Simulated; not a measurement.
The relaxed structure here is a generated cell of TaN: the first start was made by placing the elements on the sites of a structure type, and the end was not matched to a known phase here, so it may be hypothetical. Known forms of TaN include space group No. 225.

One stationary structure of TaN. Space group Pm-3m (No. 221), CsCl type. These are r2SCAN (plane waves to 500 eV, PAW, scalar-relativistic) values and carry that method's errors.

```xyz
2
Lattice="2.7346 0.0000 0.0000 0.0000 2.7346 0.0000 0.0000 0.0000 2.7346" Properties=species:S:1:pos:R:3 pbc="T T T"
Ta     0.0000     0.0000     0.0000
N      1.3673     1.3673     1.3673
```

```json
{
 "volume_per_atom": "10.23 Å³",
 "band_gap": "zero (metallic)",
 "Density of states at the Fermi level": "about 0.26 states/eV/atom (0.05 eV Fermi–Dirac broadening, 17×17×17 k-mesh)",
 "shortest_distances": "N–Ta 2.37 Å; N–N 2.73 Å; Ta–Ta 2.73 Å",
 "k-mesh": "17×17×17"
}
```

Band energies at high-symmetry points (eV from the Fermi level; labels of this space group; no spin-orbit coupling), from −5 eV up to 1.1 eV:

| point | energies |
|---|---|
| Γ | -4.73 -4.73 -2.49 -2.49 -2.49 |
| X | -4.42 -4.42 -3.54 |
| M | -3.49 -1.81 |
| R | – |

No spin polarisation in the result.

The run could not lose the symmetry of its start, so the end can be a saddle point.

All atoms sit on sites fixed by symmetry, so only the cell could relax.
